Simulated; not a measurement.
Ga₂S₃:
```
Ga2S3
1.0
    5.71889     3.27496     0.00000
   -5.71889     3.27496     0.00000
   -3.68041     0.00000     6.10202
Ga S
4 6
Cartesian
  1.99696   3.69926   2.32053
  0.15675   2.85067   5.37154
 -1.86026   3.91518   2.25786
 -3.70046   2.63475   5.30887
 -0.00059   2.71201   3.03175
 -1.84079   3.83792   6.08276
 -3.75529   2.69263   2.96858
 -5.59550   3.85729   6.01959
 -0.09154   0.60113   0.10585
 -1.93174   5.94880   3.15686
```

Relaxed with PBE. Special points in fractions of this cell's reciprocal vectors: Γ (0.000, 0.000, 0.000); C (0.362, 0.362, 0.000); C2 (-0.362, 0.638, 0.000); Y2 (-0.500, 0.500, 0.000); M2 (-0.500, 0.500, 0.500); D (-0.269, 0.731, 0.500); D2 (0.269, 0.269, 0.500); A (0.000, 0.000, 0.500); L2 (0.000, 0.500, 0.500); V2 (0.000, 0.500, 0.000).

List the band energies nearest the valence-band maximum at these points for DFT-PBE with PAW potentials.

In eV from the valence-band maximum; about four levels below and three above (degenerate sets whole), none deeper than 8.9 eV; points with the same levels are listed once.

```json
[
 {"k": "Γ", "below": "-1.04 -0.71 -0.52 0.00", "above": "1.67 2.32 2.94"},
 {"k": "C", "below": "-1.41 -1.22 -1.03 -0.17", "above": "2.41 2.70 2.74"},
 {"k": "Y2", "below": "-1.67 -1.39 -1.26 -0.18", "above": "2.81 2.83 3.09"},
 {"k": "M2", "below": "-1.35 -1.35 -0.52 -0.52", "above": "2.51 2.51 3.20 3.20"},
 {"k": "D", "below": "-1.33 -1.33 -0.57 -0.57", "above": "2.67 2.67 3.04 3.04"},
 {"k": "A", "below": "-1.11 -1.11 -0.57 -0.57", "above": "2.82 2.82 3.92 3.92"},
 {"k": "L2", "below": "-1.52 -1.09 -0.79 -0.52", "above": "2.63 2.86 3.31"},
 {"k": "V2", "below": "-1.34 -1.29 -1.05 -0.10", "above": "2.44 2.63 2.99"}
]
```

Space group Cc. The first step of the workflow began from a Materials Project structure, measured or hypothetical; the Crystallography Open Database files this formula in space group No. 9, but the cells were not matched. Whether it is the stable phase at ambient conditions was not checked. The cell was relaxed with PBE under the symmetry of its start; its stability against distortions is not shown here. Spin–orbit coupling is left out wherever it is not named.

Potentials: the later of the program's two PAW sets.
